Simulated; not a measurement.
The slice is one period of a {110} plane through atoms; its size isn't given.

Calculation: r2SCAN (plane waves to 500 eV, PAW, scalar-relativistic). Near the nuclei the fields are pseudised (PAW); where an atom keeps semicore shells as valence, they peak there.

```
|11122222222222222211|
|11222222111112222221|
|22222221111111222222|
|33222211000001122223|
|33222111000001112223|
|22221110000000111222|
|22221100000000011222|
|22111100000000011112|
|11111000000000001111|
|11100000000000000011|
|00000000111110000000|
|00000011111111100000|
|00000111222221110000|
|00001122233322211000|
|00011223333333221100|
|00012233444443322100|
|00112334455544332110|
|11122344566654432211|
|11223445788875443221|
|22233456899986543322|
|22233456899986543322|
|22334456899986544332|
|33334455788875544333|
|33334445566655444333|
|22334444455544444332|
|12233444444444443322|
|11233333333333333321|
|11123333333333333211|
```
Scale: ten equal steps from -1.79 (start of '0') to 1.53 (end of '9'), in the order '0123456789'. Values: log₁₀ of the valence density in e/Å³. The map has 20 points along u (one character each, u = 0 at the left) and 28 along v (v = 0 in the bottom row). The scale is logarithmic, as a density can span decades between atoms and voids.

```
|xxxxxx  ::==++++++======++++++==::  xxxx|
|xxxx    ..::----::::::::::----::..    xx|
|    ....::::........  ........::::....  |
|::::::::::....              ....::::::::|
|------::::..                  ..::::----|
|------::....                  ....::----|
|::::::....                      ....::::|
|........                          ......|
|                                        |
|                                        |
|                                        |
|              ....::::::....            |
|            ..::--======--::..          |
|          ..--==++******++==--..        |
|        ..--==****######****==--..      |
|      ..--==******######******==--..    |
|    ..::==++******************++==::..  |
|    ..--++********++++++********++--..  |
|  ..--++********==xxxxxx==********++::..|
|..::==**##****++xxxxxxxxxx++****##**==::|
|::--++##%%##**++xxxxxxxxxx++**##%%##++--|
|--==**%%%%%%##++xxxxxxxxxx++##%%%%%%**==|
|--++##@@@@@@%%**==xxxxxx==**%%@@@@@@##++|
|::==%%@@@@@@%%##**++++++**##%%@@@@@@%%==|
|  ..**@@@@@@@@%%####**####%%@@@@@@@@**..|
|xxxx::%%@@@@@@%%%%######%%%%@@@@@@%%::xx|
|xxxxxx--%%@@@@%%%%######%%%%@@@@%%--xxxx|
|xxxxxx..++########******########++..xxxx|
```
Scale: ten equal steps from 0.01 (start of ' ') to 0.93 (end of '@'), in the order ' .:-=+*#%@'. Values: electron localisation function (ELF). The map has 20 points along u (two characters each, u = 0 at the left) and 28 along v (v = 0 in the bottom row). Points within 0.5 Å of a nucleus are blanked (x), as the pseudised field means little there.

Question: Which relaxed crystal do these maps come from?
(A) AlAs (zinc blende)
(B) BeS (zinc blende)
(C) InSb (zinc blende)

Answer: A, AlAs (zinc blende). Atoms on the slice: As at (0.50, 0.25); Al at (0.00, 0.00)

All were relaxed with their symmetry unable to fall. At this level the bands of InSb touch or barely overlap; measurements give the solid a gap. Spin-orbit coupling is left out.
